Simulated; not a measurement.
Task: ZrSi in space group Cmcm (No. 63; Zr on 4c, Si on 4c) is relaxed with PBEsol in a plane-wave PAW code. What lattice parameters of the conventional cell result?

Result: a = 3.729 Å, b = 9.881 Å, c = 3.743 Å.

Task: Give the free coordinates with the occupied sites.

Result: In one choice of origin and axes:

| atom | site | symmetry | x | y | z |
|---|---|---|---|---|---|
| Zr | 4c | m2m | 0.0000 | 0.6453 | 0.2500 |
| Si | 4c | m2m | 0.0000 | 0.0785 | 0.7500 |

Task: Is it a metal or does it have a gap at this level?

Result: No gap at this level.

The workflow started from a Materials Project entry (that database holds measured and hypothetical structures alike); the Crystallography Open Database files this formula in space group No. 63, but the cells were not matched. Its standing as an ambient phase is unchecked. Symmetry was held in the PBEsol relaxation; whether a distortion lowers the energy is not shown. The run is not spin-polarised. Spin–orbit coupling is left out wherever it is not named.

Potentials: the later of the program's two PAW sets.
